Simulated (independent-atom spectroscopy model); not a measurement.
Angle-resolved photoemission from 1.1 nm SiO₂ on GaAs

Simulated: angle-resolved photoelectron peak ratio of a uniform film on a substrate, with effective attenuation lengths from TPP-2M inelastic mean free paths (nominal band gaps) corrected for elastic scattering by the single-scattering albedo, Dirac-Hartree-Slater cross sections, magic-angle geometry in the dipole approximation. Angles are from the surface normal. Film SiO₂ (1.94 g/cm³) on GaAs (5.32 g/cm³), photon energy 5414.7 eV, peaks Si 1s (film) and As 2p3/2 (substrate).

Attenuation lengths: 8.37 nm for the film peak in the film, 9.41 nm for the substrate peak in the film and 6.23 nm in the substrate.

The ratio is R = R∞·[1 − exp(−d/(L_f cos θ))]/exp(−d/(L_s cos θ)), with L_f and L_s the first two lengths and R∞ = 1.063 the ratio of the bulk signals, which holds the third.

```tsv
emission angle (°)	film/substrate ratio
0	0.147
10	0.149
20	0.157
30	0.171
40	0.195
45	0.213
50	0.236
55	0.267
```
